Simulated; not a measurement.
The relaxed structure here is a generated cell of VPt2: the first start was made by a random draw of sites in a space group, and the end was not matched to a known phase here, so it may be hypothetical.

One stationary structure of VPt$_{2}$. All values below come from PBEsol (plane waves to 420 eV, PAW, scalar-relativistic).

```cif
data_Pt2V
_chemical_formula_sum 'Pt2 V1'
_space_group_name_H-M_alt 'P 1'
_space_group_IT_number 1
_cell_length_a 3.81397
_cell_length_b 3.81397
_cell_length_c 3.43168
_cell_angle_alpha 90.000
_cell_angle_beta 90.000
_cell_angle_gamma 90.000
loop_
_space_group_symop_operation_xyz
  'x, y, z'
loop_
_atom_site_label
_atom_site_type_symbol
_atom_site_fract_x
_atom_site_fract_y
_atom_site_fract_z
_atom_site_occupancy
Pt1 Pt 0.00000 0.50000 0.50000 1
Pt2 Pt 0.50000 0.00000 0.50000 1
V1 V 0.00000 0.00000 0.00000 1
```

### Question
Determine the symmetry and give the standard cell with its independent sites.

### Answer
Space group P4/mmm (No. 123); a = 3.8140 Å, b = 3.8140 Å, c = 3.4317 Å, α = 90.00°, β = 90.00°, γ = 90.00°

```
atom  site  symmetry       x       y       z
----  ----  --------  ------  ------  ------
Pt      2e      mmm.  0.0000  0.5000  0.5000
V       1a     4/mmm  0.0000  0.0000  0.0000
```

### Question
Give the shortest distances between elements (the closest pairs, up to four, under 3.6 Å).

### Answer
Pt–V 2.57 Å; Pt–Pt 2.70 Å; V–V 3.43 Å.

```yaml
volume_per_atom: 16.64 Å³
band_gap: zero (metallic)
Density of states at the Fermi level: about 1.2 states/eV/atom (0.05 eV Fermi–Dirac broadening, 12×12×14 k-mesh)
magnetic_moment: net 0.29 μB/atom, ferromagnetic
```

Spin state reached: ferromagnetic (net 0.29 μB/atom), from parallel starting moments; other spin orders were not run from this start.

The run could not lose the symmetry of its start, so the end can be a saddle point.
